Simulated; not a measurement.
**Calculated with an electronic-structure code: KNa4P2, settings compared**

Run with:

```bash
dft run input.yaml --threads 1 --pin off --max-ram 2560MiB --backend cpu --events-out ev --progress --plain --runs-dir out
```

The input file (plane waves):

```yaml
crystal:
  lattice:
    - [5.01202372, -0.14758031, -0.09454953]
    - [-2.63382076, 4.61054314, 0.05544547]
    - [-0.07493923, -3.00851794, 8.85259452]
  atoms:
    - { symbol: Na, position: [0.18636, 0.410307, 0.62651] }
    - { symbol: Na, position: [0.805348, 0.605477, 0.388374] }
    - { symbol: K, position: [0.975765, 0.967084, 0.001509] }
    - { symbol: P, position: [0.113064, 0.184136, 0.275246] }
    - { symbol: P, position: [0.914738, 0.803049, 0.725256] }
    - { symbol: Na, position: [0.36735, 0.774039, 0.199714] }
    - { symbol: Na, position: [0.592753, 0.191805, 0.797447] }
kpoints:
  mp_grid: { grid: [4, 4, 2], shift: [0.5, 0.0, 0.5] }
magnetization:
  spin_polarized: false
scf:
  occupations: { method: fermi_dirac }
hamiltonian:
  pseudopotentials: { kind: paw }
  xc: pbesol
basis:
  ecutwfc: 420
output:
  forces: true
  stress: true
  eigenvalues: true
```

Origin of the cell: a known structure type with other elements, at an estimated volume, so it need not be a known compound.

The smearing width isn't typed, so it takes its default of 0.1 eV.

Output of this run (shortened):

```
Pseudopotentials: kind: paw
Pseudopotential: Na, paw, valence charge 9, recommended cutoff 420 eV (normal), Na.paw
Pseudopotential: K, paw, valence charge 9, recommended cutoff 420 eV (normal), K.paw
Pseudopotential: P, paw, valence charge 5, recommended cutoff 420 eV (normal), P.paw
Functional definition: PBEsol
  exchange = pbesol_x
  correlation = pbesol_c
Crystal: 7 atoms, lattice volume = 201.181 Å³
Basis set: ecut = 420 eV, 3931 PW (Γ), exchange–correlation on 72×72×128 points (8 copies of the dense FFT grid, shifted against one another)
Bands: 35, of which v1, the nominal top of the filled ones, is band 28 counted from 1 (27 counted from 0)
Symmetry: 1 space group operations
Space group: P1 (ITA 1), of the structure as read, at distance tolerance 5.9e-5 Å
k-points: 16 of 32 (time reversal used)
[… 8 lines left out …]
Initial density: superposition of atomic densities (neutral atoms: chi_scale 0, normalization atom), corrected by the library's trained network
Functional: x = pbesol(κ = 0.804, μ = 0.123457), c = pbesol(β = 0.046)
SCF iter   1: F=—  HF=-8898.997839 eV  Δρ=3.96e-3  dr2=1.26e-1
SCF iter   2: F=—  HF=-8898.982692 eV  Δρ=3.14e-3  dr2=4.51e-2  defer=12
SCF iter   3: F=—  HF=-8898.972770 eV  Δρ=4.89e-4  dr2=1.83e-3  defer=12
SCF iter   4: F=—  HF=-8898.972614 eV  Δρ=2.61e-4  dr2=1.72e-4  defer=12
SCF iter   5: F=—  HF=-8898.972585 eV  Δρ=7.93e-5  dr2=1.74e-5  defer=12
SCF iter   6: F=—  HF=-8898.972507 eV  Δρ=2.46e-5  dr2=1.20e-6  defer=12
SCF iter   7: F=—  HF=-8898.972506 eV  Δρ=7.94e-6  dr2=1.84e-7  defer=12
SCF iter   8: F=-8898.972506 eV  HF=-8898.972506 eV  Δρ=2.30e-6  dr2=1.42e-8
SCF 1 converged in 8 iterations: F = -8898.972506 eV  dr2 = 1.42e-8
SCF converged after 8 iterations
Free energy (F): -8898.972506 eV
Harris-Foulkes:  -8898.972506 eV  (|F-HF|=2.52e-9)
Internal energy: -8898.881290 eV  (E = F + TS)
E sigma→0 (E₀):  -8898.926898 eV
Entropy (-TS):   -0.091216 eV (-13.031 meV/atom)
Fermi energy:    2.986337 eV
--- Per-component energies (eV) ---
  E_band       = -1016.711561
  E_kinetic    = 878.535377
  E_local      = -6449.742350  (includes V_loc(G=0)·N_el)
  E_nonlocal   = 547.174903
  E_hartree    = 2345.438570
  E_xc         = -407.861691
  E_vxc        = -482.177764  (∫ρ·V_xc dr)
  E_paw        = -2884.321063  (= ΣΔE_a)
  E_vpaw       = -201.377413  (= ΣTr[D̂ρ^β])
  E_aug_tail   = -0.000092  (compensation charges beyond the density's cutoff)
  E_ewald      = -2928.523797
  E_core_change = 0.418852  (= ΣΔE_core)
  E_smearing   = -0.091216  (= −TS)
  Σ components = -8898.972506   (vs F -8898.972506, Δ=0.00e0)
--- Forces (eV/Å), atoms counted from 1 ---
  atom   1  Na     0.174551     0.023560    -0.168343
  atom   2  Na    -0.016911    -0.102656     0.030611
  atom   3  K     -0.320125    -0.220923    -0.208493
  atom   4  P     -0.076305     0.163199     2.619474
  atom   5  P     -0.030060     0.046852    -2.340905
  atom   6  Na     0.195952     0.107273     0.623244
  atom   7  Na     0.072889    -0.017320    -0.555535
  max |Σ_I F_I| component: 5.18e-5 eV/Å
--- Stress (GPa, compression-positive) ---
       -0.634973       0.547022      -0.145181
        0.547022      -1.790758      -0.030159
       -0.145181      -0.030159       9.969911
  P = ⅓ Tr σ = 2.5147 GPa (25.147 kbar)
```

The same input was run again with these changes:

1. `scf.n_extra_bands` default → 16
2. `scf.occupations.method` fermi_dirac → cold; `scf.occupations.width` default → 0.1; `scf.eigensolver.kind` default → davidson; `basis.precision` default → f64
3. `scf.algorithm` default → density_mixing; `magnetization` { spin_polarized: false } → { spin_polarized: true } (starts: small); typed moments: Na1 0.2, Na2 0.2, K3 0.2, P4 0.2, P5 0.2, Na6 0.2, Na7 0.2
4. `scf.n_extra_bands` default → 0; `scf.occupations` { method: fermi_dirac } → { method: fermi_dirac, width: 0.3 }; `scf.max_iter` default → 60

```csv
run,end,SCF iterations,P (GPa),max force component (eV/Å),moment (μB),ΔE(σ→0) (meV/atom)
base,converged,8,2.51,2.619,–,0
1,converged,8,2.51,2.619,–,0.00
2,converged,8,2.47,2.601,–,0.24
3,converged,18,2.51,2.619,0.00,0.00
4,input refused,0,–,–,–,–
```

Energies are compared only where functional, datasets, charge and starting cell are the same.

Caveats of the base run: no moments, though an odd count or open d shells may carry them; the k mesh is coarse if the cell is a metal.

Run 3: a starting moment was lost.

The base run ran for 6.3 s of wall time on 1 CPU thread(s) of a shared host, from the program's own first density.
